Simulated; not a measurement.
Input file for the program:

Input:
```yaml
crystal:
  lattice:
    - [3.4600000446, 0.0, 0.0]
    - [-1.7300000223, 2.9964479357, 0.0]
    - [0.0, 0.0, 5.53254]
  atoms:
    - { symbol: Tl, position: [0.3333333333, 0.6666666667, 0.75] }
    - { symbol: Tl, position: [0.6666666667, 0.3333333333, 0.25] }
kpoints:
  mp_grid: { grid: [11, 11, 6] }
basis: { xc_grid: 2 }
hamiltonian:
  xc: pbe
  pseudopotentials: { paw: { folder: ./paw }, kind: paw }
scf:
  occupations: { method: gaussian, width: 0.1 }
relax:
  f_tol: 0.02
  max_steps: 150
  cell: {}
output: { eigenvalues: true }
```

Output (shortened):

```
Pseudopotential: Tl, paw, valence charge 13
Functional definition: PBE
Crystal: 2 atoms, lattice volume = 57.360 Å³
Basis set: ecut = 420 eV, 1105 PW (Γ), exchange–correlation on 48×48×80 points (8 copies of the dense FFT grid, shifted against one another)
Bands: 17, of which v1, the nominal top of the filled ones, is band 13 counted from 1 (12 counted from 0)
Symmetry: 24 space group operations
Space group: P63/mmc (ITA 194), of the structure as read, at distance tolerance 3.9e-5 Å
k-points: 64 of 726
SCF iter   1: F=—  HF=-22892.659404 eV  |F-HF|=—  |Δ(HF+E_count)|=         —  Δρ=1.28e-2  dr2=1.41e-1  ethr=3.10e-3  ⟨swp⟩=5.7  Hψ=5205  notcnv=0
preconditioner: auto → Kerker (q_TF=auto, 2.391 Å⁻¹)
SCF iter   2: F=—  HF=-22892.615392 eV  |F-HF|=—  |Δ(HF+E_count)|=   4.40e-2  Δρ=7.02e-3  dr2=4.21e-2  ethr=5.42e-4  ⟨swp⟩=2.1  Hψ=1946  notcnv=0  defer=1
SCF iter   3: F=—  HF=-22892.603234 eV  |F-HF|=—  |Δ(HF+E_count)|=   1.22e-2  Δρ=1.96e-3  dr2=2.09e-3  ethr=1.62e-4  ⟨swp⟩=2.4  Hψ=1707  notcnv=0  defer=2
SCF iter   4: F=—  HF=-22892.603358 eV  |F-HF|=—  |Δ(HF+E_count)|=   1.24e-4  Δρ=2.87e-4  dr2=3.90e-5  ethr=8.03e-6  ⟨swp⟩=2.0  Hψ=1994  notcnv=0  defer=15
SCF iter   5: F=—  HF=-22892.603407 eV  |F-HF|=—  |Δ(HF+E_count)|=   4.86e-5  Δρ=6.20e-5  dr2=1.81e-6  ethr=1.50e-7  ⟨swp⟩=3.0  Hψ=1905  notcnv=0  defer=15
SCF iter   6: F=—  HF=-22892.603409 eV  |F-HF|=—  |Δ(HF+E_count)|=   2.21e-6  Δρ=1.36e-5  dr2=1.10e-7  ethr=6.98e-9  ⟨swp⟩=2.5  Hψ=1908  notcnv=0  defer=15
SCF iter   7: F=-22892.603409 eV  HF=-22892.603409 eV  |F-HF|=2.44e-9  |Δ(HF+E_count)|=   1.19e-7  Δρ=2.94e-6  dr2=5.93e-9  ethr=3.85e-10  ⟨swp⟩=5.2  Hψ=3565  notcnv=0
SCF 1 converged in 7 iterations: F = -22892.603409 eV  dr2 = 5.93e-9
relax step   1: F+E_penalty+E_count = -22892.60340902 eV  Δ(F+E_penalty+E_count) = +0.000e0 eV  max|allowed force component| = 3.007e-17 eV/Å  Δτ_max = 0.0000 Å  P = +3.051 GPa  Ω = 57.360 Å³  (7 SCF iters, dr2 threshold 1.00e-7 eV, accepted)
Crystal: 2 atoms, lattice volume = 61.724 Å³
Basis set: ecut = 420 eV, 1177 PW (Γ), exchange–correlation on 48×48×80 points (8 copies of the dense FFT grid, shifted against one another)
iter 1 solved again at ethr=6.77e-6 eV; its pass at ethr=3.10e-3 eV (dr2=1.76e-3 eV) is discarded
SCF iter   1: F=—  HF=-22892.649069 eV  |F-HF|=—  |Δ(HF+E_count)|=         —  Δρ=1.51e-3  dr2=2.15e-3  ethr=6.77e-6  ⟨swp⟩=2.9  Hψ=7390  notcnv=0
preconditioner: auto → Kerker (q_TF=auto, 2.362 Å⁻¹)
SCF iter   2: F=—  HF=-22892.648467 eV  |F-HF|=—  |Δ(HF+E_count)|=   6.02e-4  Δρ=8.40e-4  dr2=6.69e-4  ethr=6.77e-6  ⟨swp⟩=2.0  Hψ=1885  notcnv=0
SCF iter   3: F=—  HF=-22892.648240 eV  |F-HF|=—  |Δ(HF+E_count)|=   2.28e-4  Δρ=2.14e-4  dr2=3.11e-5  ethr=2.57e-6  ⟨swp⟩=3.0  Hψ=1966  notcnv=0
SCF iter   4: F=—  HF=-22892.648246 eV  |F-HF|=—  |Δ(HF+E_count)|=   6.19e-6  Δρ=4.06e-5  dr2=7.15e-7  ethr=1.19e-7  ⟨swp⟩=2.2  Hψ=1920  notcnv=0
SCF iter   5: F=-22892.648247 eV  HF=-22892.648247 eV  |F-HF|=3.35e-8  |Δ(HF+E_count)|=   7.61e-7  Δρ=7.23e-6  dr2=2.70e-8  ethr=7.69e-10  ⟨swp⟩=5.0  Hψ=4444  notcnv=0
SCF 2 converged in 5 iterations: F = -22892.648247 eV  dr2 = 2.70e-8
relax step   2: F+E_penalty+E_count = -22892.64824659 eV  Δ(F+E_penalty+E_count) = -4.484e-2 eV  max|allowed force component| = 2.313e-17 eV/Å  Δτ_max = 0.0000 Å  P = +0.466 GPa  Ω = 61.724 Å³  energy of the carried Pulay correction = -4.162e-4 eV  (5 SCF …
Crystal: 2 atoms, lattice volume = 62.636 Å³
Basis set: ecut = 420 eV, 1225 PW (Γ), exchange–correlation on 48×48×80 points (8 copies of the dense FFT grid, shifted against one another)
iter 1 solved again at ethr=4.21e-7 eV; its pass at ethr=3.10e-3 eV (dr2=1.09e-4 eV) is discarded
SCF iter   1: F=—  HF=-22892.650450 eV  |F-HF|=—  |Δ(HF+E_count)|=         —  Δρ=3.28e-4  dr2=1.12e-4  ethr=4.21e-7  ⟨swp⟩=2.4  Hψ=7297  notcnv=0
preconditioner: auto → Kerker (q_TF=auto, 2.356 Å⁻¹)
SCF iter   2: F=—  HF=-22892.650425 eV  |F-HF|=—  |Δ(HF+E_count)|=   2.50e-5  Δρ=2.00e-4  dr2=4.16e-5  ethr=4.21e-7  ⟨swp⟩=2.0  Hψ=1847  notcnv=0
SCF iter   3: F=—  HF=-22892.650415 eV  |F-HF|=—  |Δ(HF+E_count)|=   1.00e-5  Δρ=5.35e-5  dr2=2.74e-6  ethr=1.60e-7  ⟨swp⟩=2.0  Hψ=1919  notcnv=0
SCF iter   4: F=-22892.650415 eV  HF=-22892.650415 eV  |F-HF|=2.94e-8  |Δ(HF+E_count)|=   3.73e-8  Δρ=1.07e-5  dr2=8.25e-8  ethr=7.69e-10  ⟨swp⟩=3.0  Hψ=4342  notcnv=0
SCF 3 converged in 4 iterations: F = -22892.650415 eV  dr2 = 8.25e-8
relax step   3: F+E_penalty+E_count = -22892.65041494 eV  Δ(F+E_penalty+E_count) = -2.168e-3 eV  max|allowed force component| = 3.657e-17 eV/Å  Δτ_max = 0.0000 Å  P = +0.085 GPa  Ω = 62.636 Å³  energy of the carried Pulay correction = -4.968e-4 eV  (4 SCF …
Crystal: 2 atoms, lattice volume = 63.082 Å³
iter 1 solved again at ethr=2.65e-7 eV; its pass at ethr=3.10e-3 eV (dr2=6.89e-5 eV) is discarded
SCF iter   1: F=—  HF=-22892.651098 eV  |F-HF|=—  |Δ(HF+E_count)|=         —  Δρ=2.34e-4  dr2=6.21e-5  ethr=2.65e-7  ⟨swp⟩=2.7  Hψ=7298  notcnv=0
preconditioner: auto → Kerker (q_TF=auto, 2.354 Å⁻¹)
SCF iter   2: F=—  HF=-22892.651088 eV  |F-HF|=—  |Δ(HF+E_count)|=   9.83e-6  Δρ=1.62e-4  dr2=2.97e-5  ethr=2.39e-7  ⟨swp⟩=1.0  Hψ=1088  notcnv=0
SCF iter   3: F=—  HF=-22892.651084 eV  |F-HF|=—  |Δ(HF+E_count)|=   4.66e-6  Δρ=3.29e-5  dr2=1.17e-6  ethr=1.14e-7  ⟨swp⟩=2.2  Hψ=1906  notcnv=0
SCF iter   4: F=-22892.651084 eV  HF=-22892.651084 eV  |F-HF|=2.38e-8  |Δ(HF+E_count)|=   1.08e-7  Δρ=8.13e-6  dr2=3.88e-8  ethr=4.29e-10  ⟨swp⟩=3.0  Hψ=4309  notcnv=0
SCF 4 converged in 4 iterations: F = -22892.651084 eV  dr2 = 3.88e-8
relax step   4: F+E_penalty+E_count = -22892.65108389 eV  Δ(F+E_penalty+E_count) = -6.690e-4 eV  max|allowed force component| = 4.395e-17 eV/Å  Δτ_max = 0.0000 Å  P = -0.068 GPa  Ω = 63.082 Å³  energy of the carried Pulay correction = -5.353e-4 eV  (4 SCF …
Crystal: 2 atoms, lattice volume = 63.006 Å³
Basis set: ecut = 420 eV, 1231 PW (Γ), exchange–correlation on 48×48×80 points (8 copies of the dense FFT grid, shifted against one another)
iter 1 solved again at ethr=1.47e-7 eV; its pass at ethr=3.10e-3 eV (dr2=3.81e-5 eV) is discarded
SCF iter   1: F=—  HF=-22892.651293 eV  |F-HF|=—  |Δ(HF+E_count)|=         —  Δρ=1.21e-4  dr2=1.62e-5  ethr=1.47e-7  ⟨swp⟩=3.4  Hψ=7231  notcnv=0
preconditioner: auto → Kerker (q_TF=auto, 2.354 Å⁻¹)
SCF iter   2: F=—  HF=-22892.651290 eV  |F-HF|=—  |Δ(HF+E_count)|=   3.64e-6  Δρ=8.71e-5  dr2=8.58e-6  ethr=6.22e-8  ⟨swp⟩=1.0  Hψ=1088  notcnv=0
SCF iter   3: F=—  HF=-22892.651289 eV  |F-HF|=—  |Δ(HF+E_count)|=   9.96e-7  Δρ=2.24e-5  dr2=5.78e-7  ethr=3.30e-8  ⟨swp⟩=1.0  Hψ=1092  notcnv=0
SCF iter   4: F=-22892.651289 eV  HF=-22892.651289 eV  |F-HF|=2.63e-9  |Δ(HF+E_count)|=   1.20e-8  Δρ=2.71e-6  dr2=4.38e-9  ethr=4.01e-10  ⟨swp⟩=2.8  Hψ=4194  notcnv=0
SCF 5 converged in 4 iterations: F = -22892.651289 eV  dr2 = 4.38e-9
relax step   5: F+E_penalty+E_count = -22892.65128860 eV  Δ(F+E_penalty+E_count) = -2.047e-4 eV  max|allowed force component| = 2.096e-17 eV/Å  Δτ_max = 0.0000 Å  P = -0.013 GPa  Ω = 63.006 Å³  energy of the carried Pulay correction = -5.285e-4 eV  (4 SCF …
Crystal: 2 atoms, lattice volume = 63.006 Å³
Basis set: ecut = 420 eV, 1231 PW (Γ), exchange–correlation on 50×50×80 points (8 copies of the dense FFT grid, shifted against one another)
iter 1 solved again at ethr=3.42e-8 eV; its pass at ethr=3.10e-3 eV (dr2=8.89e-6 eV) is discarded
SCF iter   1: F=—  HF=-22892.651847 eV  |F-HF|=—  |Δ(HF+E_count)|=         —  Δρ=8.55e-5  dr2=8.91e-7  ethr=3.42e-8  ⟨swp⟩=3.0  Hψ=8502  notcnv=0
preconditioner: auto → Kerker (q_TF=auto, 2.354 Å⁻¹)
SCF iter   2: F=—  HF=-22892.651857 eV  |F-HF|=—  |Δ(HF+E_count)|=   9.07e-6  Δρ=4.40e-5  dr2=1.98e-7  ethr=3.43e-9  ⟨swp⟩=2.7  Hψ=1972  notcnv=0
SCF iter   3: F=—  HF=-22892.651858 eV  |F-HF|=—  |Δ(HF+E_count)|=   1.05e-6  Δρ=7.23e-6  dr2=9.06e-9  ethr=7.63e-10  ⟨swp⟩=2.0  Hψ=1920  notcnv=0
SCF iter   4: F=—  HF=-22892.651858 eV  |F-HF|=—  |Δ(HF+E_count)|=   1.93e-8  Δρ=3.95e-7  dr2=1.40e-10  ethr=3.49e-11  ⟨swp⟩=2.8  Hψ=1921  notcnv=0
SCF iter   5: F=-22892.651858 eV  HF=-22892.651858 eV  |F-HF|=1.82e-11  |Δ(HF+E_count)|=  1.09e-11  Δρ=1.44e-7  dr2=1.98e-11  ethr=1.00e-12  ⟨swp⟩=5.0  Hψ=4703  notcnv=0
SCF 6 converged in 5 iterations: F = -22892.651858 eV  dr2 = 1.98e-11
relax step   6: F+E_penalty+E_count = -22892.65185763 eV  Δ(F+E_penalty+E_count) = -5.690e-4 eV  max|allowed force component| = 2.660e-17 eV/Å  Δτ_max = 0.0000 Å  P = -0.012 GPa  Ω = 63.006 Å³  stress off target by 2.59e-2 GPa  SCF on the basis re-selected at …
basis re-selected at this cell: Δ(F+E_penalty+E_count) = -5.690e-4 eV, ΔP = +0.001 GPa vs the last step
the relaxation is at rest under the 24 symmetry operations that the run kept from its start: a minimum is not shown …
SCF converged after 5 iterations
Stability not checked: this state was not tested for a lower state beside it, because too few of the mixer's solves of this state at the end of the SCF gave a …
Free energy (F): -22892.651858 eV
Harris-Foulkes:  -22892.651858 eV  (|F-HF|=1.82e-11)
Internal energy: -22892.645127 eV  (E = F + TS)
E sigma→0 (E₀):  -22892.648492 eV
Entropy (-TS):   -0.006731 eV (-3.366 meV/atom)
Fermi energy:    9.225006 eV
--- Per-component energies (eV) ---
  E_band       = -10.981404
  E_kinetic    = 531.926418
  E_local      = -1728.217538  (includes V_loc(G=0)·N_el)
  E_nonlocal   = 629.875637
  E_hartree    = 640.399584
  E_xc         = -371.885274
  E_vxc        = -246.432836  (∫ρ·V_xc dr)
  E_paw        = -20369.856304  (= ΣΔE_a)
  E_vpaw       = -478.932117  (= ΣTr[D̂ρ^β])
  E_aug_tail   = -0.000086  (compensation charges beyond the density's cutoff)
  E_ewald      = -2224.887564
  E_smearing   = -0.006731  (= −TS)
  E_closure    = 0.000000  (closes the sum)
  Σ components = -22892.651858   (vs F -22892.651858, Δ=0.00e0)
  [band-id]    e_kinetic+e_local+e_nonlocal+2·e_hartree+e_vxc+e_vpaw+e_augmentation_tail = -10.981353   (vs E_band -10.981404, Δ=5.14e-5)
--- Forces (eV/Å), atoms counted from 1 ---
  atom   1  Tl     0.00000000     0.00000000     0.00000000
  atom   2  Tl     0.00000000     0.00000000     0.00000000
  max |Σ_I F_I| component: 6.94e-18 eV/Å
--- Stress (GPa, compression-positive) ---
       -0.005683       0.000000       0.000000
        0.000000      -0.005683       0.000000
        0.000000       0.000000      -0.025920
  P = ⅓ Tr σ = -0.0124 GPa (-0.124 kbar)
--- Band table (eV; the first three rows and the last of 64) ---
  k-point 0: bands = ["-2.3465", "-2.1813", "-2.1813", "-2.1777", "-2.1385", "-2.1385", "-2.1081", "-2.1081", "-1.8218", "-1.8218", "-0.1449", "4.2904", "6.8763", "16.4173", "16.4173", "18.3444", "18.3444"]
  k-point 1: bands = ["-2.3313", "-2.2063", "-2.2063", "-2.1819", "-2.1524", "-2.1524", "-2.0609", "-2.0609", "-1.8299", "-1.8299", "-0.0016", "3.4553", "7.9998", "16.5339", "16.5339", "17.9826", "18.2163"]
  k-point 2: bands = ["-2.2913", "-2.2236", "-2.2236", "-2.2015", "-2.1842", "-2.1842", "-1.9832", "-1.9832", "-1.8581", "-1.8581", "0.4380", "2.2198", "10.0972", "15.2433", "16.8648", "16.8648", "17.8497"]
  k-point 63: bands = ["-2.3154", "-2.3154", "-2.1374", "-2.1374", "-2.0720", "-2.0720", "-1.9803", "-1.9803", "-1.8121", "-1.8121", "4.9145", "4.9145", "8.2991", "8.2991", "9.9600", "9.9600", "16.4498"]
--- Relaxed structure (5 steps of the walk, 5 accepted, 1 SCFs on fresh bases) ---
  F+E_penalty+E_count = -22892.65185763 eV   max|allowed force component| = 2.660e-17 eV/Å   (the final SCF, on the basis selected at the relaxed cell)
  cell:  # Å, volume = 63.0062 Å³
    - [3.5928493171910523, 0.0, -3.6560482237584276e-18]
    - [-1.7964246585955261, 3.111498780657026, 1.8280241118792115e-18]
    - [-5.846021034451929e-18, 0.0, 5.636051673675296]
  atoms:
    - { symbol: Tl, position: [0.3333333333333333, 0.6666666666666666, 0.7499999999999999] }
    - { symbol: Tl, position: [0.6666666666666666, 0.3333333333333333, 0.24999999999999997] }
```

Cost: about 22 core-seconds (a rough figure) on shared cores.

Space group P6_3/mmc (hcp (Mg type)). Symmetry was held in the PBE relaxation. Scalar-relativistic: spin–orbit coupling is off unless named, which matters more the heavier the elements.

Potentials: the earlier of the program's two PAW sets.

The program is a plane-wave DFT code.
